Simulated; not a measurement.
Li3Ag in space group Fm-3m (No. 225; Li on 8c, Li on 4b, Ag on 4a), the unnamed program at the PBE level (PAW), all energies at zero smearing, with the estimated change up to a 700 eV cutoff added, with one set of potentials and settings (totals compare only within such a set). Cell of 4 atoms (3 Li, 1 Ag): -8205.255 eV.

```csv
element,reference phase,E (eV/atom)
Li,"Fm-3m, 1 atoms in the cell",-204.6902
Ag,"R-3m, 3 atoms in the cell",-7590.5531
```

Formation energy per atom, worked out: (-8205.255 − 3×(-204.6902) − 1×(-7590.5531))/4 = -0.158 eV/atom (-15 kJ per mol of atoms), at 0 K, without zero-point energy or fitted corrections.

The workflow started from a Materials Project entry (that database holds measured and hypothetical structures alike); the Crystallography Open Database copy checked does not list it. With Li and Ag taken as one species the cell has the higher symmetry Im-3m, so it may be an ordered model of a mixed-site phase. Whether it is the stable phase at ambient conditions was not checked. Symmetry was held in the PBE relaxation; whether a distortion lowers the energy is not shown. No spin polarisation was allowed. The references are the lowest solids computed at this level, not always the standard phases.

Potentials: the later of the program's two PAW sets.
